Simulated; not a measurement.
B₄C in space group Cm (No. 8; Pearson symbol mS30) under volume change, PBEsol (plane waves, PAW), shape and atoms relaxed at each volume.

```tsv
V (Å³/atom)	E − E(relaxed) (meV/atom)	P (GPa)	gap on the k-mesh (eV)
6.523	50.6	26.93	2.75
6.738	21.5	16.74	2.78
6.953	5.1	7.81	2.80
7.168	0.0	0.00	2.82
7.383	4.7	-6.84	2.85
7.598	18.0	-12.82	2.87
7.813	38.8	-18.05	2.88
```

**Question.** What does a third-order Birch–Murnaghan fit give for V₀, B₀ and B′?

**Answer.** V₀ = 7.17 Å³/atom, B₀ = 243 GPa, B′ = 3.4.

**Question.** How does the gap respond to pressure near equilibrium?

**Answer.** dE_g/d ln V ≈ 0.7 eV, so dE_g/dP = −(dE_g/d ln V)/B₀ ≈ -3.1 meV/GPa (for the gap sampled on this mesh).

The first step of the workflow began from a Materials Project structure, measured or hypothetical; the Crystallography Open Database copy checked does not list it. Its standing as an ambient phase is unchecked. The cell was relaxed with PBEsol under the symmetry of its start; phonons on a q-mesh show no instability.

Potentials: the earlier of the program's two PAW sets. The files were generated under PBE; for other functionals the program regenerates the frozen cores, and for LDA and PBEsol the local potential too.
